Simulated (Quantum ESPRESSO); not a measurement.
## Electric field gradients in Sr2ZnWO6 (changed cell)

```
CELL_PARAMETERS angstrom
      0.00000     3.99517     4.11624
      3.99517     0.00000     4.11624
      3.99517     3.99517     0.00000
ATOMIC_POSITIONS crystal
  Sr 0.75000 0.75000 0.75000
  Sr 0.25000 0.25000 0.25000
  Zn 0.50000 0.50000 0.50000
  W  0.00000 0.00000 0.00000
  O  0.76389 0.76389 0.23611
  O  0.23611 0.23611 0.76389
  O  0.24113 0.75887 0.75887
  O  0.75887 0.24113 0.24113
  O  0.75887 0.24113 0.75887
  O  0.24113 0.75887 0.24113
```
The cell was made here from a computed Materials Project entry: strained by +2 % along the cube axis and by -1 % across it, atoms relaxed (PBE without dispersion, pw.x of a modified build of Quantum ESPRESSO, symmetry kept). The parent is Sr2ZnWO6 in Fm-3m; whether this form has been observed was not checked. Stability against distortions was not tested. The run has no spin polarisation.

Principal values are ordered |Vxx| ≤ |Vyy| ≤ |Vzz|, η = (Vxx − Vyy)/Vzz, and C_Q = eQVzz/h is given by its size. Cores are frozen. Against all-electron runs on small test molecules, this scheme's |Vzz| missed by +4 % on Zn, −2 to +6 % on O. W had no test against all-electron runs. Spin–orbit coupling is left out, a limit on W.

Quadrupole moments taken as inputs (sizes, barn, from the tables of PySCF and pymatgen): ⁸⁷Sr 0.305, ⁶⁷Zn 0.15, ¹⁷O 0.0256.

Question: What do the calculations give at each independent site (field gradients by a PBE PAW density (pw.x of Quantum ESPRESSO, JTH datasets) with the all-electron reconstruction of Petrilli and co-workers, 22.5 Ha, k-mesh 5×5×5 through Γ)?

Answer: 
| site | site symmetry | Vzz (a.u.) | η_Q | ∣C_Q∣ (MHz) |
|---|---|---|---|---|
| Sr (atoms 1, 2) | -4m2 | under 0.02 | – | under 1.4 (⁸⁷Sr) |
| Zn (atom 3) | 4/mmm | 0.329 | 0.00 | 11.6 (⁶⁷Zn) |
| W (atom 4) | 4/mmm | 0.419 | 0.00 | – |
| O1 (atoms 5, 6) | 4mm | 0.227 | 0.00 | 1.36 (¹⁷O) |
| O2 (atoms 7, 8, 9, 10) | m2m | 0.242 | 0.32 | 1.45 (¹⁷O) |
